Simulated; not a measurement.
MgO (rock salt, Fm-3m) under volume change, DFT-PBE with PAW potentials, scaled uniformly.

```
V (Å³/atom)  E − E(relaxed) (meV/atom)  P (GPa)  gap on the k-mesh (eV)
-----------  -------------------------  -------  ----------------------
8.760                             42.5    17.06                    5.40
9.049                             17.9    10.47                    5.06
9.338                              4.2     4.83                    4.75
9.626                              0.0    -0.01                    4.46
9.915                              3.9    -4.16                    4.19
10.204                            14.6    -7.72                    3.94
10.493                            31.3   -10.78                    3.70
```

Question: What does a third-order Birch–Murnaghan fit give for V₀, B₀ and B′?

Answer: V₀ = 9.63 Å³/atom, B₀ = 149 GPa, B′ = 4.1.

Question: How does the gap respond to pressure near equilibrium?

Answer: dE_g/d ln V ≈ -9.4 eV, so dE_g/dP = −(dE_g/d ln V)/B₀ ≈ 63 meV/GPa (for the gap sampled on this mesh).

The cell was relaxed with PBE under the symmetry of its start.

Potentials: the earlier of the program's two PAW sets.
